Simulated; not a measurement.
Te$_{2}$Mo:
```yaml
crystal:
  lattice:
    - [3.47304, 0.00000, 0.00000]
    - [-1.73652, 3.00774, 0.00000]
    - [0.00000, 0.00000, 13.77648]
  atoms:
    - { symbol: Te, position: [0.33333, 0.66667, 0.61963] }
    - { symbol: Te, position: [0.66667, 0.33333, 0.38037] }
    - { symbol: Te, position: [0.66667, 0.33333, 0.11963] }
    - { symbol: Te, position: [0.33333, 0.66667, 0.88037] }
    - { symbol: Mo, position: [0.33333, 0.66667, 0.25000] }
    - { symbol: Mo, position: [0.66667, 0.33333, 0.75000] }
```

Relaxed with LDA. Special points in fractions of this cell's reciprocal vectors: Γ (0.000, 0.000, 0.000); M (0.500, 0.000, 0.000); K (0.333, 0.333, 0.000); A (0.000, 0.000, 0.500); L (0.500, 0.000, 0.500); H (0.333, 0.333, 0.500).

Q: List the band energies nearest the valence-band maximum at these points for LDA in a plane-wave PAW code.

A: In eV from the valence-band maximum; about four levels below and three above (degenerate sets whole), none deeper than 8.9 eV; points with the same levels are listed once.

```json
[
 {"k": "Γ", "below": "-1.02 -1.02 -0.27 0.00", "above": "3.01 3.01 3.16 3.16"},
 {"k": "M", "below": "-1.07 -1.02 -0.58 -0.24", "above": "1.32 1.39 1.47"},
 {"k": "K", "below": "-1.87 -1.87 -0.37 -0.09", "above": "1.02 1.02 1.06"},
 {"k": "A", "below": "-1.04 -1.04 -1.04 -1.04 -0.07 -0.07", "above": "3.05 3.05 3.05 3.05"},
 {"k": "L", "below": "-1.02 -1.02 -0.41 -0.41", "above": "1.35 1.35 1.69 1.69"},
 {"k": "H", "below": "-2.06 -2.06 -0.26 -0.26", "above": "1.03 1.03 1.58 1.58"}
]
```

Space group P6_3/mmc. The cell was relaxed with LDA under the symmetry of its start. No spin polarisation was allowed. A crystal of weakly bound layers computed without a dispersion correction: the cell and the soft elastic constants depend strongly on that. Scalar-relativistic: spin–orbit coupling is off unless named, which matters more the heavier the elements.

Potentials: the earlier of the program's two PAW sets. The files were generated under PBE; for other functionals the program regenerates the frozen cores, and for LDA and PBEsol the local potential too.
